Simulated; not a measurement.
The relaxed structure here is a generated cell of Cd: the first start was made by placing the elements on the sites of a structure type, and the end was not matched to a known phase here, so it may be hypothetical. Known forms of Cd include space group No. 194.

The end point of a relaxation of Cd. Space group I4/mmm (No. 139), AFLOW prototype A_tI2_139_a (A_a). Computed with r2SCAN (plane waves to 500 eV, PAW, scalar-relativistic).

```cif
data_Cd
_chemical_formula_sum 'Cd1'
_space_group_name_H-M_alt 'P 1'
_space_group_IT_number 1
_cell_length_a 3.12526
_cell_length_b 3.12526
_cell_length_c 3.12526
_cell_angle_alpha 102.549
_cell_angle_beta 102.549
_cell_angle_gamma 124.434
loop_
_space_group_symop_operation_xyz
  'x, y, z'
loop_
_atom_site_label
_atom_site_type_symbol
_atom_site_fract_x
_atom_site_fract_y
_atom_site_fract_z
_atom_site_occupancy
Cd1 Cd 0.00000 0.00000 0.00000 1
```

```json
{
  "volume_per_atom": "22.27 Å³",
  "density": "8.38 g/cm³",
  "band_gap": "zero (metallic)",
  "Density of states at the Fermi level": "about 0.29 states/eV/atom (0.05 eV Fermi–Dirac broadening, 20×20×20 k-mesh)",
  "shortest_distances": "Cd–Cd 2.91 Å",
  "k-mesh": "20×20×20"
}
```

No spin polarisation in the result.

The run could not lose the symmetry of its start: the end is stationary, and may be a saddle point rather than a minimum.

It was reached from a disturbed copy of a Pm-3m (No. 221) cell (AFLOW prototype A_cP1_221_a (A_h)), against which it lies -0.15 eV/atom.
